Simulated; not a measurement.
Polymorphs of TiNi, each relaxed with DFT-LDA with PAW potentials:

A: P2_1/m
a = 2.8495 Å, b = 3.9227 Å, c = 4.8135 Å, α = γ = 90.00°, β = 107.11°

| atom | site | symmetry | x | y | z |
|---|---|---|---|---|---|
| Ti | 2e | m | 0.3575 | 0.2500 | 0.2140 |
| Ni | 2e | m | 0.0849 | 0.2500 | 0.6705 |

B: CsCl type (Pm-3m)
a = b = c = 2.9382 Å, α = β = γ = 90.00°

| atom | site | symmetry | x | y | z |
|---|---|---|---|---|---|
| Ti | 1b | m-3m | 0.5000 | 0.5000 | 0.5000 |
| Ni | 1a | m-3m | 0.0000 | 0.0000 | 0.0000 |

Question: Order them by energy per atom at 0 K (lowest first) at the level LDA.

Answer: A (+0 meV/atom), B (+58 meV/atom)

B is the ordered high-temperature phase (austenite) of the shape-memory alloy; A is labelled with the space group of its low-temperature martensite (B19′), but its relaxed cell is nearly the orthorhombic B33 structure (Cmcm), with β well above the martensite's. All cells were relaxed under the symmetry of their starts (and spin orders); stability against distortions was not tested throughout. Rows with no word on spin ran without spin polarisation.

Energies hold the estimated change up to a 700 eV cutoff; steps of a few meV lie near the error of the meshes.

Potentials: the later of the program's two PAW sets.
